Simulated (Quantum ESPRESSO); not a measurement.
KCaF$_{3}$, space group P4/mmm (No. 123):

```
CaKF3
1.0
    4.43691     0.00000     0.00000
    0.00000     4.43691     0.00000
    0.00000     0.00000     4.57136
K Ca F
1 1 3
Cartesian
  2.21846   2.21846   2.28568
  0.00000   0.00000   0.00000
  0.00000   2.21846   0.00000
  2.21846   0.00000   0.00000
  0.00000   0.00000   2.28568
```
The cell was made here from a computed Materials Project entry: strained by +2 % along the cube axis and by -1 % across it, atoms relaxed (PBE without dispersion, pw.x of a modified build of Quantum ESPRESSO, symmetry kept). The parent is KCaF3 in Pm-3m; whether this form has been observed was not checked. Stability against distortions was not tested.

```tsv
site	Wyckoff letter	site symmetry
K	d	4/mmm
Ca	a	4/mmm
F1	f	mmm
F2	b	4/mmm
```

Cores are frozen. Against all-electron runs on small test molecules, this scheme's |Vzz| missed by −6 to +4 % (−29 % in KF) on F. Ca had no test against all-electron runs. Where η passes 0.9 the sign of Vzz means little.

Q: Where does symmetry force the field gradient to vanish or to be axial, and what does a PBE PAW density (pw.x of Quantum ESPRESSO, JTH datasets) with the all-electron reconstruction of Petrilli and co-workers give?

A: 
```tsv
site	by symmetry	Vzz (a.u.)	η_Q
K	axial, η = 0 (an axis of order 3 or more)	under 0.02	–
Ca	axial, η = 0 (an axis of order 3 or more)	0.154	0.00
F1	η is free	0.038	0.93
F2	axial, η = 0 (an axis of order 3 or more)	0.091	0.00
```
